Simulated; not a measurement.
Relaxed CaC$_{2}$ (space group I4/mmm):

```xyz
3
Lattice="-1.9331 1.9331 3.1964 1.9331 -1.9331 3.1964 1.9331 1.9331 -3.1964" Properties=species:S:1:pos:R:3 pbc="T T T"
Ca     0.0000     0.0000     0.0000
C      0.0000     0.0000     3.8224
C      0.0000     0.0000     2.5705
```

In each cell atom 2 (C, nearest neighbour C at 1.252 Å; its periodic images, 3.9 Å or more away, move with it) moves by s·(0.000, 0.000, -1.000) (towards the nearest neighbour), the rest being held.

Computed with r2SCAN (plane waves to 500 eV, PAW, scalar-relativistic). k mesh 10×10×10 (Γ-centred), Fermi-Dirac smearing 0.05 eV. E stands for the smeared free energy. Left out: 1 of 11 points, with atoms too close for the PAW data. CaC2 was relaxed with its symmetry unable to fall. This structure of CaC2 comes from the Materials Project and wasn't matched to a measured cell, so whether it has been observed is unchecked. The zero of ΔE is the undisplaced structure.

| s (Å) | ΔE (meV/cell) |
|---|---|
| -0.130 | 546 |
| -0.104 | 366 |
| -0.078 | 216 |
| -0.052 | 100 |
| -0.026 | 26 |
| 0.000 | 0 |
| 0.026 | 29 |
| 0.052 | withheld |
| 0.078 | 290 |
| 0.104 | 543 |

### Question
Fit a polynomial form (powers 2, 3, 4) to the given rows and predict ΔE at s = 0.052.

### Answer
Least squares on the 9 given rows: ΔE = (41040)·s² + (78700)·s³ + (89360)·s⁴, in meV/cell with s in Å; root-mean-square residual 0.3 meV/cell. At 0.052 the fit gives 123 meV/cell; the calculation gives 122 meV/cell, so the interpolation is off by 1 (+0.8 %). The quadratic term alone would give 111 meV/cell.

(A displaced cell: forces are minus the slopes of the energy, force constants its curvatures, and phonons follow from these.)
